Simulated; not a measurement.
MgO (rock salt, Fm-3m) under volume change, DFT-HSE06 with PAW potentials, scaled uniformly.

| V (Å³/atom) | E − E(relaxed) (meV/atom) | P (GPa) | gap on the k-mesh (eV) |
|---|---|---|---|
| 8.438 | … | … | … |
| 8.717 | 19.2 | 11.68 | 7.25 |
| 8.995 | 4.5 | 5.37 | 6.89 |
| 9.273 | 0.0 | -0.05 | 6.56 |
| 9.551 | 4.2 | -4.69 | 6.25 |
| 9.829 | … | … | … |
| 10.108 | 34.0 | -12.11 | 5.68 |

Some entries are withheld; supply them.


- 8.438, E − E(relaxed) (meV/atom): 45.7
- 8.438, P (GPa): 19.05
- 8.438, gap on the k-mesh (eV): 7.63
- 9.829, E − E(relaxed) (meV/atom): 15.9
- 9.829, P (GPa): -8.67
- 9.829, gap on the k-mesh (eV): 5.96

What does a third-order Birch–Murnaghan fit give for V₀, B₀ and B′?

V₀ = 9.27 Å³/atom, B₀ = 167 GPa, B′ = 4.1.

How does the gap respond to pressure near equilibrium?

dE_g/d ln V ≈ -10.8 eV, so dE_g/dP = −(dE_g/d ln V)/B₀ ≈ 64 meV/GPa (for the gap sampled on this mesh).

Symmetry was held in the HSE06 relaxation. The volume moved from 18.71 to 18.55 Å³ per two-atom cell in it.

Potentials: the later of the program's two PAW sets.
